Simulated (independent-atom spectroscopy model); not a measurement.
# Electron backscattering and penetration of TbZnCuAs₂

Material: TbZnCuAs₂, density 7.333 g/cm³ (from a DFT-relaxed cell). Monte Carlo simulation with 6000 electron tracks, free-atom Dirac elastic cross sections and the Joy-Luo stopping power; no straggling, secondaries or channelling.

Beam tilt 45° from the normal.

```csv
beam (keV),backscatter coefficient,mean exit energy / beam energy,depth holding 99 % of tracks (nm),median deposition depth (nm),radius holding 90 % of exits (nm)
2,0.43,0.72,37,9.2,20
10,0.46,0.76,400,110,230
20,0.48,0.77,1200,340,710
```

Run: 0.97 s of CPU time on 1 thread of Intel(R) Xeon(R) Processor @ 2.60GHz (shared host), peak memory 0.87 GiB.
